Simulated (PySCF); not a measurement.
## Data sheet of the cation ClGe⁺ (charge +1, singlet; SMILES without the charge: [Cl][Ge])

```csv
quantity,value,level,conditions
highest occupied level,-15.92 eV,"B3LYP/def2-TZVPD, PySCF",[1]
highest occupied level,-18.58 eV,"HF/def2-TZVPD, PySCF",[1]
highest occupied level,-18.58 eV,"HF/def2-TZVPD, PySCF",[2]
highest occupied level,-14.97 eV,"PBE/def2-TZVPD, PySCF",[1]
highest occupied level,-18.36 eV,"ωB97X/def2-TZVPD, PySCF",[2]
mean static polarisability,33.5 bohr³,"B3LYP/def2-TZVPD, PySCF",[1]
mean static polarisability,33.5 bohr³,"HF/def2-TZVPD, PySCF",[2]
mean static polarisability,33.2 bohr³,"HF/def2-TZVPD, PySCF",[1]
mean static polarisability,33.9 bohr³,"PBE/def2-TZVPD, PySCF",[1]
mean static polarisability,33.3 bohr³,"ωB97X/def2-TZVPD, PySCF",[2]
orbital gap,6.14 eV,"B3LYP/def2-TZVPD, PySCF",[1]
orbital gap,12.29 eV,"HF/def2-TZVPD, PySCF",[1]
orbital gap,12.25 eV,"HF/def2-TZVPD, PySCF",[2]
orbital gap,4.62 eV,"PBE/def2-TZVPD, PySCF",[1]
orbital gap,10.90 eV,"ωB97X/def2-TZVPD, PySCF",[2]
```

[1] gas phase, geometry r2SCAN-D4/def2-TZVP. [2] gas phase, geometry B3LYP-D3(BJ)/def2-TZVP.

Levels differ between rows, so values are not all on one footing.
